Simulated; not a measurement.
Relaxed-ion elastic tensor of SrMoO$_{4}$ in space group I4_1/a (No. 88; Sr on 4a, Mo on 4b, O on 16f) in GPa (Voigt order), plane-wave PAW r²SCAN; density 4.69 g/cm³, 14.62 Å³ per atom.

```json
[
 {"": "1", "1": "124", "2": "61.5", "3": "46.4", "4": "0.0", "5": "0.0", "6": "-13.4"},
 {"": "2", "1": "61.5", "2": "124", "3": "46.4", "4": "0.0", "5": "0.0", "6": "13.4"},
 {"": "3", "1": "46.4", "2": "46.4", "3": "108", "4": "0.0", "5": "0.0", "6": "0.0"},
 {"": "4", "1": "0.0", "2": "0.0", "3": "0.0", "4": "36.0", "5": "0.0", "6": "0.0"},
 {"": "5", "1": "0.0", "2": "0.0", "3": "0.0", "4": "0.0", "5": "36.0", "6": "0.0"},
 {"": "6", "1": "-13.4", "2": "13.4", "3": "0.0", "4": "0.0", "5": "0.0", "6": "46.0"}
]
```

Task: Is the crystal mechanically stable?

Result: Yes: the smallest eigenvalue of C is 33.5 GPa.

Task: Work out the Voigt, Reuss and Hill averages.

Result: K_V = 73.8, K_R = 72.8, K_H = 73.3; G_V = 37.0, G_R = 34.4, G_H = 35.7 GPa.

Task: Give Young's modulus, Poisson's ratio, Pugh's ratio and the universal anisotropy index.

Result: E = 9KG/(3K + G) = 92.2 GPa; ν = 0.29; K/G = 2.05 (ductile by the Pugh limit of 1.75); A_U = 5G_V/G_R + K_V/K_R − 6 = 0.39.

Task: Estimate the sound speeds and the Debye temperature.

Result: v_l = √((K + 4G/3)/ρ) = 5080 m/s, v_t = √(G/ρ) = 2760 m/s, mean 3080 m/s; Θ = (h/k)(3n/4πV)^(1/3) v_m = 375 K.

Task: Solve the Christoffel equation for the three sound speeds along x, y, z.

Result: Eigenvalues of C_ijkl n_j n_l equal ρv². In km/s, slowest first: x 2.77, 3.06, 5.19; y 2.77, 3.06, 5.19; z 2.77, 2.77, 4.81.

Task: How much does each axis shrink under pressure?

Result: Linear compressibilities β_i = Σ_j S_ij (j = 1 to 3): x 3.9, y 3.9, z 5.9 per TPa.

The workflow started from a Materials Project entry (that database holds measured and hypothetical structures alike); the Crystallography Open Database files this formula in space group No. 88, but the cells were not matched. Its standing as an ambient phase is unchecked. Symmetry was held in the r²SCAN relaxation; its stability against distortions is not shown here. The run is not spin-polarised. No Hubbard U is applied.

Potentials: the later of the program's two PAW sets.
